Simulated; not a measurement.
ScOF in space group P4/nmm (No. 129; Sc on 2c, O on 2b, F on 2a) under volume change, DFT-HSE06 with PAW potentials, shape and atoms relaxed at each volume.

| V (Å³/atom) | E − E(relaxed) (meV/atom) | P (GPa) | gap on the k-mesh (eV) |
|---|---|---|---|
| 10.030 | 52.2 | 18.30 | 6.53 |
| 10.360 | 21.9 | 11.21 | 6.48 |
| 10.691 | 5.2 | 5.16 | 6.42 |
| 11.021 | 0.0 | 0.00 | 6.36 |
| 11.352 | (withheld) | (withheld) | (withheld) |
| 11.683 | (withheld) | (withheld) | (withheld) |
| 12.013 | 38.0 | -11.39 | 6.18 |

Q: Fill in the missing entries.

A: 
- 11.683, E − E(relaxed) (meV/atom): 17.7
- 11.683, P (GPa): -8.17
- 11.683, gap on the k-mesh (eV): 6.24
- 11.352, E − E(relaxed) (meV/atom): 4.7
- 11.352, P (GPa): -4.40
- 11.352, gap on the k-mesh (eV): 6.30

Q: What does a third-order Birch–Murnaghan fit give for V₀, B₀ and B′?

A: V₀ = 11.02 Å³/atom, B₀ = 159 GPa, B′ = 4.2.

Q: How does the gap respond to pressure near equilibrium?

A: dE_g/d ln V ≈ -2.0 eV, so dE_g/dP = −(dE_g/d ln V)/B₀ ≈ 13 meV/GPa (for the gap sampled on this mesh).

The workflow started from a Materials Project entry (that database holds measured and hypothetical structures alike); the Crystallography Open Database copy checked does not list it. Its standing as an ambient phase is unchecked. Symmetry was held in the HSE06 relaxation; its stability against distortions is not shown here. No spin polarisation was allowed.

Potentials: the later of the program's two PAW sets.
